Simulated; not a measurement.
NaF:
```xyz
2
Lattice="0.0000 2.5319 2.5319 2.5319 0.0000 2.5319 2.5319 2.5319 0.0000" Properties=species:S:1:pos:R:3 pbc="T T T"
Na     0.0000     0.0000     0.0000
F      1.2659     1.2659     1.2659
```

Relaxed with r²SCAN.

Question: Give charges and volumes of the independent atoms from Bader basins, r²SCAN in a plane-wave PAW code.

Answer: 

```csv
atom,Bader charge (e),Bader volume (Å³)
Na1,+0.89,9.3
F2,-0.89,22.4
```

The two volumes add up to slightly less than the cell's 32.46 Å³: a small part of the cell is assigned to neither atom.

Space group F-43m (zinc blende). The start of the workflow was typed in or built on a structure type; neither database checked (COD, Materials Project) lists it. It is not the phase usual at ambient conditions (space group No. 225). The cell was relaxed with r²SCAN under the symmetry of its start; whether a distortion lowers the energy is not shown.

Potentials: the later of the program's two PAW sets.
